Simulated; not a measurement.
A run. Input:

Input:
```yaml
crystal:
  lattice:
    - [4.1549809825, 0.0, 0.0]
    - [0.0, 4.1549809825, 0.0]
    - [0.0, 0.0, 2.6613592307]
  atoms:
    - { symbol: Si, position: [0.5, 0.5, 0.5] }
    - { symbol: Si, position: [0.0, 0.0, 0.0] }
    - { symbol: O, position: [0.6944285305, 0.6944285305, 0.0] }
    - { symbol: O, position: [0.3055714695, 0.3055714695, 0.0] }
    - { symbol: O, position: [0.8055714695, 0.1944285305, 0.5] }
    - { symbol: O, position: [0.1944285305, 0.8055714695, 0.5] }
kpoints:
  mp_grid: { grid: [7, 7, 10] }
  band_path:
    path:
      - [[0.0, 0.0, 0.0], [0.0, 0.5, 0.0], [0.5, 0.5, 0.0], [0.0, 0.0, 0.0], [0.0, 0.0, 0.5], [0.0, 0.5, 0.5], [0.5, 0.5, 0.5], [0.0, 0.0, 0.5]]  # Γ-X-M-Γ-Z-R-A-Z
      - [[0.0, 0.5, 0.0], [0.0, 0.5, 0.5]]  # X-R
      - [[0.5, 0.5, 0.0], [0.5, 0.5, 0.5]]  # M-A
      - [VBM, CBM]
    npoints: 12
basis: { xc_grid: 2 }
hamiltonian:
  xc: lda
  pseudopotentials: { paw: { folder: ./paw }, kind: paw }
scf:
  n_extra_bands: 12
  convergence: { dr2_threshold: 0.0000000001 }
  occupations: { method: fixed }
checkpoint: { write: static.run }
output:
  forces: true
  stress: true
  eigenvalues: true
  cutoff_correction: 700 eV
  dos:
    e_range: [-15.0, 12.0]
    de: 0.05
    nscf_kmesh: { grid: [10, 10, 16] }
    projected: { site_lists: { cell: [O, Si] } }
```

Output (shortened):

```
Pseudopotential: Si, paw, valence charge 4
Pseudopotential: O, paw, valence charge 6
Functional definition: SPW92
Crystal: 6 atoms, lattice volume = 45.945 Å³
Basis set: ecut = 420 eV, 913 PW (Γ), exchange–correlation on 60×60×36 points (8 copies of the dense FFT grid, shifted against one another)
Bands: 28, of which v1, the nominal top of the filled ones, is band 16 counted from 1 (15 counted from 0)
Symmetry: 16 space group operations
Space group: P42/mnm (ITA 136), of the structure as read, at distance tolerance 3.6e-5 Å
k-points: 60 of 490
SCF iter   1: F=—  HF=-3447.547069 eV  |F-HF|=—  |Δ(HF+E_count)|=         —  Δρ=1.40e-1  dr2=7.14e0  ethr=3.10e-3  ⟨swp⟩=4.3  Hψ=7004  notcnv=0  defer=590
preconditioner: auto → none
SCF iter   2: F=—  HF=-3445.623047 eV  |F-HF|=—  |Δ(HF+E_count)|=    1.92e0  Δρ=6.35e-2  dr2=6.91e-1  ethr=3.10e-3  ⟨swp⟩=3.0  Hψ=3559  notcnv=0  defer=570
SCF iter   3: F=—  HF=-3445.448800 eV  |F-HF|=—  |Δ(HF+E_count)|=   1.74e-1  Δρ=2.21e-2  dr2=8.03e-2  ethr=2.16e-3  ⟨swp⟩=2.3  Hψ=2523  notcnv=0  defer=596
SCF iter   4: F=—  HF=-3445.450778 eV  |F-HF|=—  |Δ(HF+E_count)|=   1.98e-3  Δρ=1.77e-3  dr2=4.69e-4  ethr=2.51e-4  ⟨swp⟩=2.0  Hψ=1744  notcnv=0  defer=600
SCF iter   5: F=—  HF=-3445.450962 eV  |F-HF|=—  |Δ(HF+E_count)|=   1.84e-4  Δρ=2.13e-4  dr2=8.49e-6  ethr=1.47e-6  ⟨swp⟩=2.0  Hψ=2151  notcnv=0  defer=598
SCF iter   6: F=—  HF=-3445.450966 eV  |F-HF|=—  |Δ(HF+E_count)|=   3.86e-6  Δρ=3.37e-5  dr2=2.50e-7  ethr=2.65e-8  ⟨swp⟩=2.0  Hψ=2228  notcnv=0  defer=408
SCF iter   7: F=—  HF=-3445.450965 eV  |F-HF|=—  |Δ(HF+E_count)|=   8.88e-7  Δρ=6.66e-6  dr2=1.07e-8  ethr=7.81e-10  ⟨swp⟩=2.2  Hψ=2040  notcnv=0  defer=408
SCF iter   8: F=—  HF=-3445.450965 eV  |F-HF|=—  |Δ(HF+E_count)|=   2.67e-9  Δρ=7.28e-7  dr2=1.45e-10  ethr=3.34e-11  ⟨swp⟩=2.0  Hψ=2002  notcnv=0  defer=408
SCF iter   9: F=-3445.450965 eV  HF=-3445.450965 eV  |F-HF|=1.82e-12  |Δ(HF+E_count)|=  2.64e-11  Δρ=9.87e-8  dr2=1.93e-12  ethr=1.00e-12  ⟨swp⟩=10.8  Hψ=10300  notcnv=0
SCF 1 converged in 9 iterations: F = -3445.450965 eV  dr2 = 1.93e-12
NSCF: frozen V_eff on 40 k-points
NSCF: frozen V_eff on 40 k-points
NSCF: frozen V_eff on 40 k-points
NSCF: frozen V_eff on 6 k-points
NSCF: frozen V_eff on 5 k-points
NSCF: frozen V_eff on 5 k-points
NSCF: frozen V_eff on 5 k-points
NSCF: frozen V_eff on 5 k-points
NSCF: frozen V_eff on 124 k-points
NSCF: frozen V_eff on 189 k-points
SCF converged after 9 iterations
Free energy (F): -3445.450965 eV
Harris-Foulkes:  -3445.450965 eV  (|F-HF|=1.82e-12)
Internal energy: -3445.450965 eV  (E = F + TS)
E sigma→0 (E₀):  -3445.450965 eV
Estimated correction to a cutoff of 700 eV: -0.024822 eV
Fermi energy:    10.471492 eV
--- Per-component energies (eV) ---
  E_band       = 61.419418
  E_kinetic    = 785.183487
  E_local      = -1194.708504  (includes V_loc(G=0)·N_el)
  E_nonlocal   = 260.777887
  E_hartree    = 433.024668
  E_xc         = -400.453221
  E_vxc        = -467.686756  (∫ρ·V_xc dr)
  E_paw        = -1581.935618  (= ΣΔE_a)
  E_vpaw       = -188.199330  (= ΣTr[D̂ρ^β])
  E_aug_tail   = 0.003252  (compensation charges beyond the density's cutoff)
  E_ewald      = -1747.899264
  E_core_change = 0.556347  (= ΣΔE_core)
  E_smearing   =  0.000000  (= −TS)
  E_closure    = 0.000000  (closes the sum)
  Σ components = -3445.450965   (vs F -3445.450965, Δ=0.00e0)
  [band-id]    e_kinetic+e_local+e_nonlocal+2·e_hartree+e_vxc+e_vpaw+e_augmentation_tail = 61.419372   (vs E_band 61.419418, Δ=-4.57e-5)
--- Forces (eV/Å), atoms counted from 1 ---
  atom   1  Si     0.00000000     0.00000000     0.00000000
  atom   2  Si     0.00000000     0.00000000     0.00000000
  atom   3  O     -0.00003746    -0.00003746     0.00000000
  atom   4  O      0.00003746     0.00003746     0.00000000
  atom   5  O      0.00003746    -0.00003746     0.00000000
  atom   6  O     -0.00003746     0.00003746     0.00000000
  max |Σ_I F_I| component: 1.73e-18 eV/Å
--- Stress (GPa, compression-positive) ---
       -0.008242       0.000000       0.000000
        0.000000      -0.008242       0.000000
        0.000000       0.000000      -0.008484
  P = ⅓ Tr σ = -0.0083 GPa (-0.083 kbar)
--- Band table (eV; the first three rows and the last of 60) ---
  k-point 0: bands = ["-12.0735", "-8.2699", "-8.2699", "-7.9871", "-0.5474", "3.8947", "3.8947", "3.9634", "4.9242", "5.2649", "7.2546", "7.2546", "7.9145", "9.5624", "9.5624", "10.4715", "16.2871", "16.9492", "18.8655", "18.8655", "21.2468", "21.9498", …
  k-point 1: bands = ["-11.9366", "-8.1976", "-8.1976", "-7.9711", "-0.4994", "4.0082", "4.0082", "4.1130", "4.5385", "5.0721", "6.7880", "6.7880", "7.4428", "9.4629", "9.4629", "10.3434", "16.7635", "17.6909", "19.4573", "19.4573", "20.7119", "22.5522", …
  k-point 2: bands = ["-11.5362", "-7.9993", "-7.9993", "-7.9717", "-0.3862", "3.7984", "4.3350", "4.3350", "4.3916", "4.5534", "5.7150", "5.7150", "6.4986", "9.1468", "9.1468", "9.9407", "17.6870", "19.3939", "20.3398", "20.8648", "20.8648", "23.4161", …
  k-point 59: bands = ["-8.9062", "-8.8857", "-7.6854", "-7.6491", "-0.4761", "-0.3533", "2.1060", "2.1541", "4.9781", "5.8193", "5.8714", "6.6414", "8.5182", "8.5813", "8.7821", "8.9208", "17.7394", "17.7639", "21.3911", "21.4568", "21.9016", "22.0701", …
```

Cost: around 16 core-seconds (rough) on shared cores.

Space group P4_2/mnm (rutile). This is a known high-pressure phase of the composition, computed here at zero pressure and temperature. The cell was relaxed with LDA under the symmetry of its start; phonons on a q-mesh show no instability.

Potentials: the earlier of the program's two PAW sets. The files were generated under PBE; for other functionals the program regenerates the frozen cores, and for LDA and PBEsol the local potential too.

The program is a plane-wave DFT code.
